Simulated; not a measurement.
An input:

Input:
```yaml
crystal:
  lattice:
    - [-1.9425309566, 1.9425309566, 3.8894847496]
    - [1.9425309566, -1.9425309566, 3.8894847496]
    - [1.9425309566, 1.9425309566, -3.8894847496]
  atoms:
    - { symbol: Re, position: [0.75, 0.25, 0.5] }
    - { symbol: Re, position: [0.25, 0.75, 0.5] }
    - { symbol: Re, position: [0.5, 0.5, 0.0] }
    - { symbol: W, position: [0.0, 0.0, 0.0] }
kpoints:
  mp_grid: { grid: [15, 15, 15] }
basis: { xc_grid: 2 }
hamiltonian:
  xc: lda
  pseudopotentials: { kind: paw }
scf:
  occupations: { method: gaussian, width: 0.1 }
relax:
  f_tol: 0.002
  max_steps: 60
  cell: { stress_tol: 0.015 }
output: { eigenvalues: true }
```

Task: How many symmetry operations and irreducible k-points will the run report?

Result: 16 operations, 288 of 3375 k-points.

Task: With a cutoff of 420 eV, how many plane waves at Γ?

Result: 1145.

It took roughly 2.1 core-minutes on shared server cores.

Space group I4/mmm. The workflow started from a Materials Project entry (that database holds measured and hypothetical structures alike); the Crystallography Open Database copy checked does not list it. Its standing as an ambient phase is unchecked. The LDA relaxation kept the symmetry of its start; its stability against distortions is not shown here. The run is not spin-polarised. Spin–orbit coupling is left out wherever it is not named.

Potentials: the later of the program's two PAW sets.

The program is a plane-wave DFT code.
